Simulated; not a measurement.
Sensitivity of the gradients in CdS with a Cd vacancy to the input

Cell: a supercell of CdS (wurtzite type, P6_3mc) built from a structure deposited in the COD, with all atoms left at the host's positions.

Space group P3m1 (No. 156); a = 8.3000, c = 13.4740 Å, γ = 120.00°.

```
site  Wyckoff  site symmetry       x       y       z
 Cd1       1a            3m.  0.0000  0.0000  0.5000
 Cd2       3d            .m.  0.0000  0.5000  0.0000
 Cd3       3d            .m.  0.0000  0.5000  0.5000
 Cd8       3d            .m.  0.1667  0.8333  0.2500
 Cd9       3d            .m.  0.1667  0.8333  0.7500
Cd14       1c            3m.  0.6667  0.3333  0.2500
Cd15       1c            3m.  0.6667  0.3333  0.7500
 S16       1a            3m.  0.0000  0.0000  0.1875
 S17       1a            3m.  0.0000  0.0000  0.6875
 S18       3d            .m.  0.0000  0.5000  0.1875
 S19       3d            .m.  0.0000  0.5000  0.6875
 S24       3d            .m.  0.1667  0.8333  0.4375
 S25       3d            .m.  0.1667  0.8333  0.9375
 S30       1c            3m.  0.6667  0.3333  0.4375
 S31       1c            3m.  0.6667  0.3333  0.9375
```

One atom of each set is listed.

Reference run. Level of theory: DFT, PBE, plane waves and PAW, scalar-relativistic, 420 eV cutoff, Γ-centred 3×3×2 k-points, Fermi–Dirac smearing 0.01 eV, cell charge -2.

(1) The input is changed as follows: `hamiltonian.pseudopotentials`: {kind: paw} → {kind: paw, source: dft}. What happens to V_zz (10²¹ V/m²) and η?

## Answers

(1) 

```tsv
site	V_zz reference	η reference	V_zz changed	η changed
Cd1	-1.84	0.00	-1.91	0.00
Cd2	3.91	0.41	4.07	0.41
Cd3	-1.41	0.24	-1.47	0.24
Cd8	-2.89	0.28	-3.05	0.30
Cd9	-4.47	0.19	-4.71	0.18
Cd14	1.09	0.00	1.16	0.00
Cd15	-1.77	0.00	-1.86	0.00
S16	-8.01	0.00	-8.01	0.00
S17	0.53	0.00	0.53	0.00
S19	0.93	0.37	0.93	0.37
S25	-10.61	0.28	-10.61	0.28
S31	2.67	0.00	2.67	0.00
```

The largest change of V_zz is on Cd9, from -4.47 to -4.71. In per cent, |V_zz| changes by +4 to +6 on Cd, 0 to +1 on S (all sites that start above 0.5). The table leaves out 3 of the 15 sites, with |V_zz| up to 1.34; their tensors move by 0.01 at most along any direction. The statements above cover all sites. The cutoff that the program takes moves with it, from 420 to 520 eV. The changed run reads another set of PAW files. SCF iterations: 10 and 10.

On the reference run: The defect repeats with the cell of 31 atoms, so it feels its images: sites between two images don't show the values beside a lone defect, and zeros or small values of η there can come from the images' arrangement. Cd and S carry a gradient in the pure host already, so the values there aren't the defect's effect alone. A uniform background compensates the cell's charge. Without spin–orbit coupling (the program notes it for Cd) the gradients can shift by some per cent, and by up to a factor of two, as the program warns. With a gap of 0.3 eV on this mesh, small gradients can still move by 0.1 × 10²¹ V/m² or more as the k-mesh gets denser. The neighbours have not yet relaxed around the defect (largest force 0.90 eV/Å), so a real crystal will differ.

Of two timed runs behind this (inputs of 31 atoms), the shorter needed 57 s of wall time and the longer 84 s, on 4 threads of Arm Neoverse V1. Launch command: `dft run input.yaml --threads 4 --pin off --max-ram 8192MiB --backend cpu --events-out ev --progress --plain --runs-dir out`. The machines were shared with other jobs. The program was a development build.
